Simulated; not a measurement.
An input:

Input:
```yaml
crystal:
  lattice:
    - [4.1255105688, 0.0, 0.0]
    - [0.0, 4.1255105688, 0.0]
    - [0.0, 0.0, 4.1255105688]
  atoms:
    - { symbol: Re, position: [0.0, 0.5, 0.5] }
    - { symbol: Re, position: [0.5, 0.0, 0.5] }
    - { symbol: Re, position: [0.5, 0.5, 0.0] }
    - { symbol: C, position: [0.5, 0.0, 0.0] }
    - { symbol: C, position: [0.0, 0.5, 0.0] }
    - { symbol: C, position: [0.0, 0.0, 0.5] }
kpoints:
  mp_grid: { grid: [10, 10, 10] }
  band_path:
    path:
      - [[0.0, 0.0, 0.0], [0.0, 0.5, 0.0], [0.5, 0.5, 0.0], [0.0, 0.0, 0.0], [0.5, 0.5, 0.5], [0.0, 0.5, 0.0]]  # Γ-X-M-Γ-R-X
      - [[0.5, 0.5, 0.5], [0.5, 0.5, 0.0]]  # R-M
    npoints: 18
basis: { xc_grid: 2 }
hamiltonian:
  xc: pbe
  pseudopotentials: { paw: { folder: ./paw }, kind: paw }
scf:
  n_extra_bands: 12
  convergence: { dr2_threshold: 0.0000000001 }
  occupations: { method: gaussian, width: 0.05 }
checkpoint: { write: metal.run }
output:
  forces: true
  stress: true
  eigenvalues: true
  cutoff_correction: 700 eV
  dos:
    e_range: [-15.0, 12.0]
    de: 0.05
    nscf_kmesh: { grid: [15, 15, 15] }
    projected: { site_lists: { cell: [C, Re] } }
```

Q: How many symmetry operations and irreducible k-points will the run report?

A: 48 operations, 56 of 1000 k-points.

Q: With a cutoff of 420 eV, how many plane waves at Γ?

A: 1357.

It took very roughly 60 core-seconds on shared server cores.

Space group Pm-3m. The start of the workflow was typed in or built on a structure type; neither database checked (COD, Materials Project) lists it. Its standing as an ambient phase is unchecked. The cell was relaxed with PBE under the symmetry of its start; its stability against distortions is not shown here. No spin polarisation was allowed. Its formation energy is positive at this level, so the cell may be metastable or incomplete. Spin–orbit coupling is left out wherever it is not named.

Potentials: the earlier of the program's two PAW sets.

The program is a plane-wave DFT code.
